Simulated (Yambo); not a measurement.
Yambo input for a free-standing WTe2 monolayer (symmetry P-6m2, slab cell 16.6 Å high) under biaxial strain of -3 % in the plane (a = b = 3.3913 Å, c = 16.6000 Å, α = β = 90.00°, γ = 120.00°), on PBE (stringent potentials; pw.x of Quantum ESPRESSO, ONCV potentials, without SOC) wavefunctions on a 24×24×1 mesh:

```
rim_cut
optics
chi
dipoles
kernel
RandQpts= 1000000
RandGvec= 2 Ry
CUTGeo= "slab z"
FFTGvecs= 30 Ry
Chimod= "HARTREE"
NGsBlkXd= 2 Ry
% QpntsRXd
 1 | 1 |
%
% BndsRnXd
 10 | 64 |
%
GrFnTpXd= "R"
% EnRngeXd
 0.0 | 20.0 | eV
%
% DmRngeXd
 0.2 | 0.2 | eV
%
CGrdSpXd= 50
ETStpsXd= 161
% LongDrXd
 1.0 | 0.0 | 0.0 |
%
```

First lines of the file o-*.alpha_q1_inv_rpa_dyson:

```
Polarizability  ( -<<X>> ) @ Q(1):   1.00000000     0.00000000     0.00000000    [q->0 direction]
#
# Polarizability units: length
#
# [ X ] Hartree size     :   81
# [GEN] GF Energies     : Perdew, Burke & Ernzerhof(X)+Perdew, Burke & Ernzerhof(C)
# [GEN] Green`s Function     : Retarded
#
# [GEN] Gauge     : Length
# [GEN] [r,Vnl] included     : yes
#
#    E[1] [eV]     Im(alpha)     Re(alpha)     Im(alpha_o)     Re(alpha_o)
#
     0.000000     0.59336E-11     18.40890     -0.76774E-17     19.39493
     0.125000     0.123990     18.44613     0.138150     19.43630
     0.250000     0.253179     18.55923     0.282472     19.56208
     0.375000     0.393444     18.75265     0.439979     19.77751
     0.500000     0.552197     19.03434     0.619609     20.09201
     0.625000     0.739699     19.41671     0.833894     20.52034
     0.750000     0.971338     19.91824     1.101892     21.08461
     0.875000     1.271958     20.56597     1.454829     21.81734
     1.000000     1.684833     21.39923     1.947940     22.76608
     1.125000     2.291889     22.47350     2.687467     23.99777
     1.250000     3.262771     23.85528     3.896779     25.58969
     1.375000     4.970214     25.54806     6.071829     27.52155
     1.500000     8.082215     27.06984     10.08602     29.07484
     1.625000     12.47558     26.81922     15.58269     27.99561
     1.750000     16.06288     24.32246     19.43442     23.90881
     1.875000     17.97774     21.32786     20.67720     19.49611
     2.000000     19.23469     18.32669     20.51784     15.51676
     2.125000     19.42414     14.81668     18.81335     12.17868
     2.250000     17.85665     12.00839     16.17153     10.72731
     2.375000     15.77240     10.87659     14.18202     10.90035
     2.500000     14.26443     11.11179     13.27277     11.76805
     2.625000     14.09176     11.86538     13.58265     12.63909
     2.750000     14.62498     11.53590     14.35409     12.27215
     2.875000     14.25049     10.95493     14.05683     11.67542
     3.000000     13.57403     11.17248     13.41856     11.99688
     3.125000     13.41641     12.40138     13.40583     13.37337
     3.250000     14.79069     13.91809     15.01104     14.96598
     3.375000     17.38057     14.31650     17.84218     15.33665
     3.500000     20.02727     13.58120     20.70664     14.50445
     3.625000     23.05485     11.74364     23.91273     12.45313
     3.750000     24.89616     7.900568     25.71975     8.406684
```
(The file goes on to the top of the energy range; α is in bohr.) Convergence of the RPA response with its 24×24×1 mesh was not tested.

Geometry strained from the cell relaxed with PBEsol, atoms relaxed again.

This is a model layer cut from the bulk structure; whether it is stable on its own was not checked.
